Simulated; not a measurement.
A starting guess for Zr:

```
CELL_PARAMETERS angstrom
      3.23000     0.00000     0.00000
     -1.61500     2.79726     0.00000
      0.00000     0.00000     5.14539
ATOMIC_POSITIONS crystal
  Zr 0.33333 0.66667 0.75000
  Zr 0.66667 0.33333 0.25000
```

Question: What pressure does the unnamed program at the r²SCAN+D4 level (PAW) find here?

Answer: 0.7 GPa.

Question: Cell and atoms are relaxed under the start's symmetry. What changes?

Answer: The volume grows by 0.7 % and the energy changes by 0 meV/atom; space group P6_3/mmc. Structure at the end of this first relaxation, on a coarse k-mesh:
```
CELL_PARAMETERS angstrom
      3.23947     0.00000     0.00000
     -1.61973     2.80546     0.00000
      0.00000     0.00000     5.15256
ATOMIC_POSITIONS crystal
  Zr 0.33333 0.66667 0.75000
  Zr 0.66667 0.33333 0.25000
```

The cell was relaxed with r²SCAN+D4 under the symmetry of its start. No spin polarisation was allowed. The pairwise dispersion correction was not fitted to metals.

Potentials: the earlier of the program's two PAW sets. The files were generated under PBE; for other functionals the program regenerates the frozen cores, and for LDA and PBEsol the local potential too.
